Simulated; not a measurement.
SbPd₃ under strains and displacements

Level of theory: DFT PBEsol, scalar-relativistic, plane waves, PAW.

Settings: cutoff 420 eV, Γ-centred mesh 10×10×10 on the computed 4-atom cell, Gaussian smearing of 0.10 eV; no spin polarisation.

Reference cell:

```xyz
4
Lattice="4.0265 0.0000 0.0000 0.0000 4.0265 0.0000 0.0000 0.0000 4.0265" Properties=species:S:1:pos:R:3 pbc="T T T"
Sb    0.0000    0.0000    0.0000
Pd    0.0000    2.0133    2.0133
Pd    2.0133    0.0000    2.0133
Pd    2.0133    2.0133    0.0000
```

Each variant moves atoms of this cell by the vectors given, if any (Å), and then applies a symmetric strain (tensor components, Cartesian axes). The reference cell isn't relaxed at this level. Energies are per atom at zero smearing, counted from the lowest variant. Pressure is positive in compression.

1. strain (xx yy zz yz xz xy, %) -1.80 -1.80 -1.80 0.00 0.00 0.00
2. strain (xx yy zz yz xz xy, %) -1.66 -1.64 2.85 -0.83 0.81 -0.91; moves: Sb1 (-0.020, 0.007, 0.127); Pd2 (-0.101, 0.049, -0.265); Pd3 (0.125, -0.268, 0.007); Pd4 (-0.004, 0.213, 0.131)
3. strain (xx yy zz yz xz xy, %) -0.54 -0.54 -0.54 0.00 0.00 0.00
4. strain (xx yy zz yz xz xy, %) 4.01 4.01 4.01 0.00 0.00 0.00
5. strain (xx yy zz yz xz xy, %) -2.70 -2.70 -2.70 0.00 0.00 0.00

```csv
variant,ΔE (meV/atom),P (GPa),largest force (eV/Å),space group
1,5.1,5.06,0.00,Pm-3m
2,360.4,13.45,4.55,P1
3,0.0,-1.96,0.00,Pm-3m
4,154.5,-16.93,0.00,Pm-3m
5,26.3,11.13,0.00,Pm-3m
```

Run times: 5 timed runs behind this (PBEsol single point; inputs of 4 atoms) needed 8.2 s to 3 min of wall time each (median 9.8 s), on one thread (processor not recorded). The program was a development build.
